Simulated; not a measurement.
## SrClF: vacancy hop by nudged elastic band

Input:

```yaml
crystal:
  lattice:
    - [8.25617002, 0.0, 0.0]
    - [0.0, 8.25617002, 0.0]
    - [0.0, 0.0, 6.96158479]
  atoms:
    - { symbol: Sr, position: [0.12480321, 0.12622995, 0.20553294] }
    - { symbol: Sr, position: [0.37714156, 0.37289206, 0.79882133] }
    - { symbol: F, position: [0.3739628, 0.12868646, 0.00100631] }
    - { symbol: F, position: [0.12244886, 0.37401217, -0.00443814] }
    - { symbol: Cl, position: [0.12506865, 0.12246603, 0.63875849] }
    - { symbol: Sr, position: [0.12783776, 0.62584454, 0.20450676] }
    - { symbol: Sr, position: [0.37581639, 0.87562787, 0.80157691] }
    - { symbol: F, position: [0.37215904, 0.6276589, -0.0024127] }
    - { symbol: F, position: [0.12185233, 0.87265574, -0.0022474] }
    - { symbol: Cl, position: [0.12459349, 0.62721904, 0.64172944] }
    - { symbol: Cl, position: [0.37978439, 0.87027582, 0.35573292] }
    - { symbol: Sr, position: [0.62106552, 0.12759393, 0.20646454] }
    - { symbol: Sr, position: [0.87511642, 0.37463665, 0.79855833] }
    - { symbol: F, position: [0.87430195, 0.12635589, 0.00430834] }
    - { symbol: F, position: [0.62759568, 0.37614439, -0.0014475] }
    - { symbol: Cl, position: [0.62479204, 0.1259777, 0.64305646] }
    - { symbol: Cl, position: [0.87422003, 0.37946968, 0.35073049] }
    - { symbol: Sr, position: [0.62388062, 0.62345482, 0.20373396] }
    - { symbol: Sr, position: [0.87699062, 0.87170579, 0.79278106] }
    - { symbol: F, position: [0.87562592, 0.62463245, 0.00010215] }
    - { symbol: F, position: [0.62616171, 0.87540519, -0.00434254] }
    - { symbol: Cl, position: [0.62465128, 0.62299558, 0.64298487] }
    - { symbol: Cl, position: [0.87539632, 0.87348134, 0.36137108] }
kpoints:
  mp_grid: { grid: [2, 2, 2] }
magnetization:
  spin_polarized: false
scf:
  occupations: { method: gaussian, width: 0.1 }
hamiltonian:
  pseudopotentials: { kind: paw }
  xc: lda
basis:
  ecutwfc: 420
neb:
  images: 3
  relax_end_points: true
  climbing: true
  f_tol: 0.05
  max_iterations: 40
  order_check: false
  final_atoms:
    - { symbol: Sr, position: [0.12480321, 0.12622995, 0.20553294] }
    - { symbol: Sr, position: [0.37714156, 0.37289206, 0.79882133] }
    - { symbol: F, position: [0.3739628, 0.12868646, 0.00100631] }
    - { symbol: F, position: [0.12244886, 0.37401217, -0.00443814] }
    - { symbol: Cl, position: [0.12506865, 0.12246603, 0.63875849] }
    - { symbol: Sr, position: [0.12783776, 0.62584454, 0.20450676] }
    - { symbol: Sr, position: [0.37581639, 0.87562787, 0.80157691] }
    - { symbol: F, position: [0.37215904, 0.6276589, -0.0024127] }
    - { symbol: F, position: [0.12185233, 0.87265574, -0.0022474] }
    - { symbol: Cl, position: [0.37418171, 0.37425962, 0.35787216] }
    - { symbol: Cl, position: [0.37978439, 0.87027582, 0.35573292] }
    - { symbol: Sr, position: [0.62106552, 0.12759393, 0.20646454] }
    - { symbol: Sr, position: [0.87511642, 0.37463665, 0.79855833] }
    - { symbol: F, position: [0.87430195, 0.12635589, 0.00430834] }
    - { symbol: F, position: [0.62759568, 0.37614439, -0.0014475] }
    - { symbol: Cl, position: [0.62479204, 0.1259777, 0.64305646] }
    - { symbol: Cl, position: [0.87422003, 0.37946968, 0.35073049] }
    - { symbol: Sr, position: [0.62388062, 0.62345482, 0.20373396] }
    - { symbol: Sr, position: [0.87699062, 0.87170579, 0.79278106] }
    - { symbol: F, position: [0.87562592, 0.62463245, 0.00010215] }
    - { symbol: F, position: [0.62616171, 0.87540519, -0.00434254] }
    - { symbol: Cl, position: [0.62465128, 0.62299558, 0.64298487] }
    - { symbol: Cl, position: [0.87539632, 0.87348134, 0.36137108] }
```

Launch command:

```bash
dft run input.yaml --threads 4 --pin off --max-ram 8192MiB --backend cpu --events-out ev --progress --plain --runs-dir out
```

Origin of the cell: a database entry, scaled a little.

The cell is 2×2×1 cells of SrClF with one Cl taken out; atom 10 (Cl) hops into the empty site, 3.54 Å away before the end points are relaxed. All atoms were shaken by about 0.02 Å first.

Output (shortened):

```
Warning: neb: disabling space-group detection — the band's intermediate images generally break the endpoint symmetry, so no spatial operation reduces the k-mesh or symmetrises the density, ex […]
Pseudopotentials: kind: paw
Pseudopotential: Sr, paw, valence charge 10, recommended cutoff 420 eV (normal), Sr.paw
Pseudopotential: F, paw, valence charge 7, recommended cutoff 420 eV (normal), F.paw
Pseudopotential: Cl, paw, valence charge 7, recommended cutoff 420 eV (normal), Cl.paw
Functional definition: SPW92
  exchange = slater_x
  correlation = pw_c
parallel-image band execution: 3 concurrent image workers
NEB image 0
Crystal: 23 atoms, lattice volume = 474.532 Å³
Basis set: ecut = 420 eV, 9231 PW (Γ)
Bands: 116, of which v1, the nominal top of the filled ones, is band 93 counted from 1 (92 counted from 0)
Symmetry: 1 space group operations
[… 10 lines left out …]
Initial density: superposition of atomic densities (neutral atoms: chi_scale 0, normalization atom), corrected by the library's trained network
Functional: x = slater, c = lda
SCF iter   1: F=—  HF=-41266.124866 eV  Δρ=1.38e-2  dr2=9.29e-1
SCF iter   2: F=—  HF=-41266.116154 eV  Δρ=1.93e-2  dr2=1.16e0  defer=133
SCF iter   3: F=—  HF=-41265.827817 eV  Δρ=2.47e-3  dr2=7.23e-2  defer=132
[… 8 lines left out …]
SCF iter  12: F=—  HF=-41265.824369 eV  Δρ=1.22e-5  dr2=6.59e-7  defer=131
SCF iter  13: F=—  HF=-41265.824368 eV  Δρ=4.79e-6  dr2=1.63e-7  defer=131
SCF iter  14: F=-41265.824369 eV  HF=-41265.824369 eV  Δρ=2.65e-6  dr2=7.12e-8
NEB iter   1: max|band force component| = 8.831e-1 eV/Å  barrier→ = 1.1789 eV  barrier← = 1.1789 eV  Δτ_max = 0.2000 Å  (78 SCF iters)
NEB iter   2: max|band force component| = 2.577e-1 eV/Å  barrier→ = 1.0502 eV  barrier← = 1.0502 eV  CI = image 2  Δτ_max = 0.0564 Å  (38 SCF iters)
NEB iter   3: max|band force component| = 6.887e-2 eV/Å  barrier→ = 0.9793 eV  barrier← = 0.9793 eV  CI = image 2  Δτ_max = 0.0172 Å  (33 SCF iters)
NEB iter   4: max|band force component| = 3.031e-2 eV/Å  barrier→ = 0.9748 eV  barrier← = 0.9749 eV  CI = image 2  Δτ_max = 0.0000 Å  (28 SCF iters)
--- NEB band (5 images, 4 band iterations, 177 SCF iterations, 73 more in tests of the images' electronic states and relaxations of end points) ---
  forward barrier  = 0.974849 eV
  backward barrier = 0.974861 eV
  lagrangian_above_aufbau_ev (what the smearing adds, to first order; not taken off the barriers): saddle image -0.014493 eV, end points -0.014031 and -0.013951 eV
  climbing image's point = of an order that was not read
  energies are F+E_penalty+E_count in eV, relative to image 0
  image     s (Å)  Δ vs image 0  max|band force component| (eV/Å)
      0    0.0000      0.000000                                 —
      1    0.8852      0.424473                          3.031e-2
  *   2    1.7704      0.974849                          2.695e-2
      3    2.6556      0.424512                          3.025e-2
      4    3.5407     -0.000011                                 —
```

The converged band:

```
image  path over all atoms (Å)  ΔF (eV)  Cl x     y  z (Å)
    0                     0.00    0.000  1.05  5.14   4.49
    1                     0.89    0.424  1.57  4.62   4.03
    2                     1.77    0.975  2.06  4.13   3.48
    3                     2.66    0.425  2.56  3.63   2.93
    4                     3.54    0.000  3.08  3.11   2.47
```

Highest image (2), forces in eV/Å:

```xyz
23
Lattice="8.256 0.000 0.000 0.000 8.256 0.000 0.000 0.000 6.962" Properties=species:S:1:pos:R:3:forces:R:3 pbc="T T T" image=2
Sr    1.011    1.036    1.398   -0.004   -0.001    0.010
Sr    3.167    3.025    5.740    0.021   -0.021    0.027
F     3.109    0.987    0.063   -0.009    0.012   -0.011
F     1.031    3.095   -0.002    0.001    0.001    0.000
Cl    1.024    0.975    4.505   -0.009   -0.005   -0.006
Sr    0.961    5.231    1.219   -0.021    0.021   -0.027
Sr    3.117    7.219    5.560    0.004    0.001   -0.010
F     3.097    5.161   -0.002   -0.001   -0.001    0.000
F     1.019    7.268   -0.066    0.009   -0.012    0.011
Cl    2.064    4.128    3.479    0.000    0.000    0.000
Cl    3.105    7.280    2.453    0.009    0.005    0.006
Sr    5.203    0.989    1.391    0.010   -0.010    0.009
Sr    7.229    3.075    5.560   -0.001   -0.004   -0.010
F     7.229    1.037   -0.001   -0.004   -0.004    0.000
F     5.204    3.082    0.063   -0.012    0.009   -0.011
Cl    5.149    1.043    4.504    0.003   -0.003    0.006
Cl    7.168    3.087    2.453   -0.005   -0.009    0.006
Sr    5.155    5.180    1.398    0.001    0.004    0.010
Sr    7.182    7.266    5.568   -0.010    0.010   -0.009
F     7.180    5.173   -0.066    0.011   -0.009    0.011
F     5.155    7.219   -0.002    0.004    0.004    0.000
Cl    5.216    5.168    4.505    0.005    0.009   -0.006
Cl    7.235    7.213    2.455   -0.003    0.003   -0.006
```

Barrier of this path: 0.97 eV forwards, 0.97 eV backwards, after 4 band iterations.

Caveats: no moments, though an odd count or open d shells may carry them; the k mesh is coarse if the cell is a metal; a small cell with a neutral vacancy and no spin, whose shape can make like sites unlike; the cell is held at a rescaled volume, and strain moves barriers; the hop was drawn among near neighbours and need not be the easiest path; few images and a loose tolerance, and neither the top nor the ends were tested for their order.

The run took 3.7 min on 4 threads of Arm Neoverse V1 (shared host), peak memory 2.2 GiB, from the program's own first density.
